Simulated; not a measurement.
In plane-wave PAW r²SCAN, AlCo₃B in the anti-perovskite structure (Pm-3m) relaxes to a = 3.744 Å. Al has 12 nearest neighbours from 2.65 Å (cuboctahedral); B has 6 nearest neighbours from 1.87 Å (octahedral). Against the elements it lies at -0.14 eV/atom, with no fitted shifts.

Electronic character: metallic (no gap). The magnetic state found is ferromagnetic. The net moment is 0.41 μB per atom.

The bulk modulus is 187 GPa. Bader charges are Al +1.69, Co -0.42, B -0.44 e.

The start of the workflow was typed in or built on a structure type; neither database checked (COD, Materials Project) lists it. Its standing as an ambient phase is unchecked. The cell was relaxed with r²SCAN under the symmetry of its start; whether a distortion lowers the energy is not shown. Spin order of the final state: ferromagnetic, chosen from 4 collinear starts compared on coarse meshes (ties went to the first, and starts can fall back to one state), not a proven ground state. The volume moved by -15 % from the start of the relaxation. Other orbital occupations within this spin state were not tried. For itinerant 3d metals, meta-GGAs of the SCAN family and hybrids are commonly reported to give too large moments. The references are the lowest solids computed at this level, not always the standard phases.

Potentials: the later of the program's two PAW sets.
